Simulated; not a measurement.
Point defect: H interstitial in CdTe

Method: DFT PBE, scalar-relativistic, plane waves, PAW. Settings: 420 eV cutoff, 2×2×2 k-mesh, shifted by half a step, Gaussian smearing of 0.01 eV, collinear spin in charge 0 alone.

Host crystal, relaxed:

```
CELL_PARAMETERS angstrom
2.33826 -4.04665 0.00000
2.33826 4.04665 0.00000
0.00000 0.00000 7.66661
ATOMIC_POSITIONS crystal
Cd 0.83371 0.16629 0.00024
Cd 0.16629 0.83371 0.50024
Te 0.16710 0.83290 0.87476
Te 0.83290 0.16710 0.37476
```

Supercell of 32 atoms, rows in host cell vectors: -1 1 1; 1 -1 1; 2 2 -1. Atoms relax at the host's cell from a start displaced at random by 0.06 Å near the defect, so other minima may exist. The cell is small, so energies carry finite-size errors of tenths of an eV. The host's Kohn–Sham gap is 0.61 eV.

Spin-orbit coupling is left out, which matters for the bands and energies of heavy elements.

Defect: H interstitial at (0.500, 0.500, 0.438) of the host cell, charge +1.

(1) Give the relaxed supercell.

Answers

(1)
```
Cd Te H
1.0
     0.00000    8.09330    7.66661
     0.00000   -8.09330    7.66661
     9.35302    0.00000   -7.66661
Cd Te H
16 16 1
Cartesian
  2.3919 5.3951 7.6309
  2.4259 -2.7212 7.6988
  4.7648 1.3369 7.6592
  4.7104 1.3371 -0.0089
  7.0499 -2.7206 0.0322
  7.0836 5.3939 -0.0358
  0.0608 1.3770 7.6549
  0.0606 -6.7248 7.4676
  2.5501 2.7905 3.9090
  2.4284 -5.4406 3.7894
  4.7376 -1.3321 3.8932
  4.7379 6.7599 3.8917
  7.0490 2.6522 3.7902
  6.9260 -5.3002 3.9071
  0.0616 -2.0398 4.0779
  0.0611 -1.3337 11.5024
  2.4149 2.6851 6.7322
  2.4229 -5.3805 6.6553
  4.7362 -1.3575 6.7326
  4.7395 -1.3575 -0.9349
  7.0521 2.7127 6.6565
  7.0607 2.6847 -0.9359
  0.0618 -1.3777 6.7896
  0.0610 6.7398 6.7035
  2.4609 -2.7325 2.8416
  2.4130 -2.6582 10.5552
  4.7584 -6.7733 2.8531
  4.7188 1.3213 2.8524
  7.0611 -2.6559 2.8878
  7.0156 5.3601 2.8415
  0.0621 1.3486 10.5182
  0.0598 1.7731 2.7232
  0.0543 0.1672 3.2474
```
Around the defect: 1 Te at 1.69 Å, 1 Cd at 2.36 Å. The run ended with a moment of 0.00 μB (no spin polarisation).

This wurtzite form isn't the usual stable structure of the compound.

Wall time of the runs, where recorded: PBE single point (32 atoms), 18 s on 4 threads of Intel Xeon 6975P-C (Granite Rapids); PBE relaxation (3 runs, 33 atoms), 11 to 23 min each on 4 threads of Intel Xeon at 2.6 GHz (Ice Lake). Launch command: `dft run input.yaml --threads 4 --pin off --max-ram 10240MiB --backend cpu --events-out ev --progress --plain --runs-dir out`. Each time covers all that its run computed. The machines were shared, so the times are rough. The program was a development build.
